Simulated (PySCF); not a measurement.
## CHOS+ (SMILES [OH+]=C=S): values from several kinds of calculation

```json
[
 {"quantity": "highest occupied level", "value": "-17.30 eV", "level": "CAM-B3LYP/def2-TZVPD, PySCF", "conditions": "[1]"},
 {"quantity": "highest occupied level", "value": "-14.73 eV", "level": "PBE/def2-TZVPD, PySCF", "conditions": "[1]"},
 {"quantity": "highest occupied level", "value": "-16.00 eV", "level": "PBE0/def2-TZVPD, PySCF", "conditions": "[1]"},
 {"quantity": "mean static polarisability", "value": "29.1 bohr³", "level": "CAM-B3LYP/def2-TZVPD, PySCF", "conditions": "[1]"},
 {"quantity": "mean static polarisability", "value": "29.4 bohr³", "level": "PBE/def2-TZVPD, PySCF", "conditions": "[1]"},
 {"quantity": "mean static polarisability", "value": "28.9 bohr³", "level": "PBE0/def2-TZVPD, PySCF", "conditions": "[1]"},
 {"quantity": "orbital gap", "value": "9.61 eV", "level": "CAM-B3LYP/def2-TZVPD, PySCF", "conditions": "[1]"},
 {"quantity": "orbital gap", "value": "4.89 eV", "level": "PBE/def2-TZVPD, PySCF", "conditions": "[1]"},
 {"quantity": "orbital gap", "value": "7.13 eV", "level": "PBE0/def2-TZVPD, PySCF", "conditions": "[1]"}
]
```

[1] gas phase, geometry B3LYP-D3(BJ)/def2-TZVP.

Read each number with its level of theory.
